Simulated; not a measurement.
Consider the following.

PbS:
```
CELL_PARAMETERS angstrom
      4.98869     0.00000     0.00000
      0.00000     4.98869     0.00000
      0.00000     0.00000     3.89897
ATOMIC_POSITIONS crystal
  Pb 0.50000 0.00000 0.33054
  Pb 0.00000 0.50000 0.66946
  S  0.00000 0.00000 0.00000
  S  0.50000 0.50000 0.00000
```

This is the LDA-relaxed structure. x, y and z are the axes in which the lattice vectors are written.

**Question.** All from LDA (plane waves, PAW), unless another level is named. Estimate the smallest direct gap on the standard path.

**Answer.** 0.73 eV.

**Question.** Next, the band gap?

**Answer.** 0.31 eV (indirect).

**Question.** And the hole effective mass?

**Answer.** 0.24, 0.84, 1.3 mₑ (principal values).

**Question.** Predict the formation energy from the elements (no fitted shifts).

**Answer.** -0.40 eV/atom.

**Question.** Give the conduction-band minimum.

**Answer.** off the standard path, at k = (-0.128, -0.128, 0.385) in fractions of the reciprocal vectors.

**Question.** And the valence-band maximum?

**Answer.** off the standard path, at k = (0.000, 0.297, 0.242) in fractions of the reciprocal vectors.

Space group P4/nmm. The start of the workflow was typed in or built on a structure type; neither database checked (COD, Materials Project) lists it. It is not the phase usual at ambient conditions (space group No. 225). Symmetry was held in the LDA relaxation. At this level the phase is mechanically unstable. The volume moved by -25 % from the start of the relaxation. A crystal of weakly bound layers computed without a dispersion correction: the cell and the soft elastic constants depend strongly on that. The references are the lowest solids computed at this level, not always the standard phases. Scalar-relativistic: spin–orbit coupling is off unless named, which matters more the heavier the elements.

Potentials: the earlier of the program's two PAW sets. The files were generated under PBE; for other functionals the program regenerates the frozen cores, and for LDA and PBEsol the local potential too.
